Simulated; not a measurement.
# Vacancy hop by nudged elastic band: CaH2O2

Run with:

```bash
dft run input.yaml --threads 4 --pin off --max-ram 8192MiB --backend cpu --events-out ev --progress --plain --runs-dir out
```

input.yaml:

```yaml
crystal:
  lattice:
    - [7.08669657, -3.0e-08, 0.0]
    - [-3.5433483, 6.13725925, 0.0]
    - [0.0, 0.0, 4.84011632]
  atoms:
    - { symbol: Ca, position: [0.00536726, -0.0007297, 0.00327704] }
    - { symbol: O, position: [0.16915489, 0.333087, 0.23414304] }
    - { symbol: O, position: [0.32695153, 0.16575308, 0.77009657] }
    - { symbol: H, position: [0.17104407, 0.33627366, 0.41855504] }
    - { symbol: H, position: [0.32754263, 0.16196033, 0.57872135] }
    - { symbol: Ca, position: [0.00307923, 0.5007688, 0.00017152] }
    - { symbol: O, position: [0.33002878, 0.66917108, 0.76513112] }
    - { symbol: H, position: [0.167956, 0.83405389, 0.42432411] }
    - { symbol: H, position: [0.33312184, 0.66457877, 0.57464073] }
    - { symbol: Ca, position: [0.49985842, 0.00588967, 0.00513095] }
    - { symbol: O, position: [0.67035697, 0.33926704, 0.24030357] }
    - { symbol: O, position: [0.83719803, 0.16683241, 0.76134836] }
    - { symbol: H, position: [0.66674734, 0.33646055, 0.4189847] }
    - { symbol: H, position: [0.83294178, 0.16494457, 0.57145763] }
    - { symbol: Ca, position: [0.50333557, 0.50407887, -0.00069525] }
    - { symbol: O, position: [0.66727633, 0.83112746, 0.22991096] }
    - { symbol: O, position: [0.82842355, 0.66374875, 0.76291948] }
    - { symbol: H, position: [0.66339633, 0.83313499, 0.42312522] }
    - { symbol: H, position: [0.82856209, 0.66192899, 0.57267371] }
kpoints:
  mp_grid: { grid: [2, 2, 3] }
magnetization:
  spin_polarized: false
scf:
  occupations: { method: cold, width: 0.15 }
hamiltonian:
  pseudopotentials: { kind: paw }
  xc: pbe
basis:
  ecutwfc: 420
neb:
  images: 5
  relax_end_points: true
  climbing: true
  f_tol: 0.1
  max_iterations: 40
  order_check: false
  final_atoms:
    - { symbol: Ca, position: [0.00536726, -0.0007297, 0.00327704] }
    - { symbol: O, position: [0.16915489, 0.333087, 0.23414304] }
    - { symbol: O, position: [0.32695153, 0.16575308, 0.77009657] }
    - { symbol: H, position: [0.17104407, 0.33627366, 0.41855504] }
    - { symbol: H, position: [0.32754263, 0.16196033, 0.57872135] }
    - { symbol: Ca, position: [0.00307923, 0.5007688, 0.00017152] }
    - { symbol: O, position: [0.16823312, 0.83607397, 1.2352851] }
    - { symbol: H, position: [0.167956, 0.83405389, 0.42432411] }
    - { symbol: H, position: [0.33312184, 0.66457877, 0.57464073] }
    - { symbol: Ca, position: [0.49985842, 0.00588967, 0.00513095] }
    - { symbol: O, position: [0.67035697, 0.33926704, 0.24030357] }
    - { symbol: O, position: [0.83719803, 0.16683241, 0.76134836] }
    - { symbol: H, position: [0.66674734, 0.33646055, 0.4189847] }
    - { symbol: H, position: [0.83294178, 0.16494457, 0.57145763] }
    - { symbol: Ca, position: [0.50333557, 0.50407887, -0.00069525] }
    - { symbol: O, position: [0.66727633, 0.83112746, 0.22991096] }
    - { symbol: O, position: [0.82842355, 0.66374875, 0.76291948] }
    - { symbol: H, position: [0.66339633, 0.83313499, 0.42312522] }
    - { symbol: H, position: [0.82856209, 0.66192899, 0.57267371] }
```

Origin of the cell: a database entry, scaled a little.

The cell is 2×2×1 cells of CaH2O2 with one O taken out; atom 7 (O) hops into the empty site, 3.04 Å away before the end points are relaxed. All atoms were shaken by about 0.02 Å first.

Output (shortened):

```
Warning: neb: disabling space-group detection — the band's intermediate images generally break the endpoint symmetry, so no spatial operation reduces the k-mesh or symmetrises the density, ex […]
Pseudopotentials: kind: paw
Pseudopotential: Ca, paw, valence charge 10, recommended cutoff 420 eV (normal), Ca.paw
Pseudopotential: O, paw, valence charge 6, recommended cutoff 420 eV (normal), O.paw
Pseudopotential: H, paw, valence charge 1, recommended cutoff 420 eV (normal), H.paw
Functional definition: PBE
  exchange = pbe_x(kappa = kappa, mu = beta*pi^2/3)
  correlation = pbe_c(beta = beta)
parallel-image band execution: 4 concurrent image workers
NEB image 0
Crystal: 19 atoms, lattice volume = 210.511 Å³
Basis set: ecut = 420 eV, 4079 PW (Γ), exchange–correlation on 96×96×72 points (8 copies of the dense FFT grid, shifted against one another)
[… 9 lines left out …]
Initial density: superposition of atomic densities (neutral atoms: chi_scale 0, normalization atom), corrected by the library's trained network
Functional: x = pbe(κ = 0.804, μ = 0.219515), c = pbe(β = 0.066725)
SCF iter   1: F=—  HF=-11380.949725 eV  Δρ=1.84e-3  dr2=6.05e-3
SCF iter   2: F=—  HF=-11380.941032 eV  S|Δr|=    0.00e0  Δρ=9.76e-4  dr2=1.88e-3
SCF iter   3: F=—  HF=-11380.940485 eV  S|Δr|=    0.00e0  Δρ=4.27e-4  dr2=3.60e-4
[… 2 lines left out …]
SCF iter   6: F=—  HF=-11380.940549 eV  S|Δr|=    0.00e0  Δρ=3.46e-5  dr2=2.00e-6
SCF iter   7: F=—  HF=-11380.940549 eV  S|Δr|=    0.00e0  Δρ=9.15e-6  dr2=1.63e-7
SCF iter   8: F=-11380.940549 eV  HF=-11380.940549 eV  S|Δr|=    0.00e0  Δρ=2.18e-6  dr2=1.05e-8
NEB iter   1: max|band force component| = 6.944e0 eV/Å  barrier→ = 7.2081 eV  barrier← = 7.2078 eV  Δτ_max = 0.2000 Å  (60 SCF iters)
NEB iter   2: max|band force component| = 4.909e0 eV/Å  barrier→ = 4.8157 eV  barrier← = 4.8154 eV  Δτ_max = 0.2000 Å  (47 SCF iters)
NEB iter   3: max|band force component| = 5.603e0 eV/Å  barrier→ = 4.2513 eV  barrier← = 4.2510 eV  Δτ_max = 0.1004 Å  (42 SCF iters)
NEB iter   4: max|band force component| = 3.389e0 eV/Å  barrier→ = 4.1286 eV  barrier← = 4.1283 eV  Δτ_max = 0.0995 Å  (41 SCF iters)
NEB iter   5: max|band force component| = 3.116e-1 eV/Å  barrier→ = 4.0796 eV  barrier← = 4.0793 eV  CI = image 3  Δτ_max = 0.1797 Å  (38 SCF iters)
NEB iter   6: max|band force component| = 5.672e-1 eV/Å  barrier→ = 4.0706 eV  barrier← = 4.0703 eV  CI = image 3  Δτ_max = 0.0897 Å  (41 SCF iters)
NEB iter   7: max|band force component| = 8.466e-2 eV/Å  barrier→ = 4.0580 eV  barrier← = 4.0577 eV  CI = image 3  Δτ_max = 0.0000 Å  (38 SCF iters)
--- NEB band (7 images, 7 band iterations, 307 SCF iterations, 119 more in tests of the images' electronic states and relaxations of end points) ---
  forward barrier  = 4.058037 eV
  backward barrier = 4.057741 eV
  lagrangian_above_aufbau_ev (what the smearing adds, to first order; not taken off the barriers): saddle image -0.000000 eV, end points -0.000000 and -0.000000 eV
  climbing image's point = of an order that was not read
  energies are F+E_penalty+E_count in eV, relative to image 0
  image     s (Å)  Δ vs image 0  max|band force component| (eV/Å)
      0    0.0000      0.000000                                 —
      1    0.7389      0.247686                          8.466e-2
      2    1.4777      1.451358                          5.791e-2
  *   3    2.2166      4.058037                          5.618e-2
      4    2.9596      1.467799                          5.439e-2
      5    3.7026      0.252269                          8.234e-2
      6    4.4456      0.000297                                 —
```

The converged band:

| image | path over all atoms (Å) | ΔF (eV) | O x | y | z (Å) |
| --- | --- | --- | --- | --- | --- |
| 0 | 0.00 | 0.000 | -0.05 | 4.12 | 3.72 |
| 1 | 0.74 | 0.248 | -0.18 | 4.20 | 3.99 |
| 2 | 1.48 | 1.451 | -0.49 | 4.37 | 4.37 |
| 3 | 2.22 | 4.058 | -0.88 | 4.60 | 4.83 |
| 4 | 2.96 | 1.468 | -1.28 | 4.83 | 5.30 |
| 5 | 3.70 | 0.252 | -1.59 | 5.01 | 5.69 |
| 6 | 4.45 | 0.000 | -1.72 | 5.09 | 5.96 |

Highest image (3), forces in eV/Å:

```xyz
19
Lattice="7.087 0.000 0.000 -3.543 6.137 0.000 0.000 0.000 4.840" Properties=species:S:1:pos:R:3:forces:R:3 pbc="T T T" image=3
Ca    0.176   -0.100   -0.085    0.010   -0.005   -0.018
O    -0.053    1.878    1.123    0.004   -0.011    0.007
O     1.822    1.195    3.714   -0.003    0.007   -0.006
H    -0.026    2.096    2.070    0.003   -0.003   -0.009
H     1.797    0.975    2.767   -0.004    0.006    0.009
Ca   -1.925    2.807   -0.001    0.031    0.057   -0.002
O    -0.883    4.603    4.833    0.004   -0.002   -0.006
H    -1.532    4.977    1.180   -0.021    0.012   -0.038
H    -0.233    4.228    3.643    0.018   -0.011    0.043
Ca    3.694    0.266   -0.001   -0.033   -0.055   -0.002
O     3.367    2.149    1.250    0.004   -0.002   -0.014
O     5.488    0.925    3.587   -0.005    0.003    0.018
H     3.285    2.198    2.218   -0.004    0.003    0.015
H     5.569    0.876    2.619    0.005   -0.003   -0.016
Ca    1.592    3.174    0.080   -0.011    0.006    0.019
O     1.892    5.247    1.124    0.011    0.002    0.007
O     3.421    3.964    3.713   -0.007   -0.001   -0.005
H     1.715    5.111    2.070    0.005   -0.001   -0.008
H     3.599    4.098    2.767   -0.007    0.001    0.008
```

Barrier of this path: 4.06 eV forwards, 4.06 eV backwards, after 7 band iterations.

Caveats: the k mesh is coarse if the cell is a metal; a small cell with a neutral vacancy and no spin, whose shape can make like sites unlike; the cell is held at a rescaled volume, and strain moves barriers; the hop was drawn among near neighbours and need not be the easiest path; few images and a loose tolerance, and neither the top nor the ends were tested for their order; another atom moves far along the path.

It ran for 2.4 min on 4 threads of Arm Neoverse V2, with other jobs on the host, peak memory 1.1 GiB, from the program's own first density.
